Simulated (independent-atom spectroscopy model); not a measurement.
**X-ray reflectivity of HfO₂ / Ag / GaN**

Simulated: specular X-ray reflectivity by Parratt recursion with Névot-Croce roughness and Henke factors; no beam divergence or background; θ is the grazing angle of incidence, not 2θ. Photon energy 8047.8 eV; layers from the top.

```csv
layer,density (g/cm³),thickness (nm),roughness of its top (nm)
HfO₂,8.75,6.34,0.88
Ag,9.14,24.2,0.81
GaN,6.15,substrate,0.75
```

(θ (°), log₁₀ R): (0.080, -0.01), (0.110, -0.02), (0.140, -0.02), (0.170, -0.03), (0.200, -0.04), (0.230, -0.05), (0.260, -0.06), (0.290, -0.07), (0.320, -0.09), (0.350, -0.12), (0.380, -0.19), (0.410, -0.43), (0.440, -1.07), (0.470, -1.25), (0.500, -2.03), (0.530, -1.74), (0.560, -1.87), (0.590, -2.44), (0.620, -2.09), (0.650, -1.99), (0.680, -2.30), (0.710, -2.61), (0.740, -2.35), (0.770, -2.30), (0.800, -2.58), (0.830, -3.00), (0.860, -2.86), (0.890, -2.74), (0.920, -2.94), (0.950, -3.47), (0.980, -3.63), (1.010, -3.33), (1.040, -3.40), (1.070, -3.89), (1.100, -4.56), (1.130, -3.92), (1.160, -3.80), (1.190, -4.11), (1.220, -4.87), (1.250, -4.36), (1.280, -4.05), (1.310, -4.13), (1.340, -4.59), (1.370, -4.91), (1.400, -4.46), (1.430, -4.34), (1.460, -4.55), (1.490, -5.11), (1.520, -5.28), (1.550, -4.88), (1.580, -4.84), (1.610, -5.17), (1.640, -6.06), (1.670, -5.87), (1.700, -5.44), (1.730, -5.51), (1.760, -6.08), (1.790, -7.65), (1.820, -6.08), (1.850, -5.88)

The reflectivity stays below one half from 0.41° on. Away from its ends the grid shows 11 minima deeper than 0.02 in log₁₀ R, and log₁₀ R is -5.9 at 1.85°.
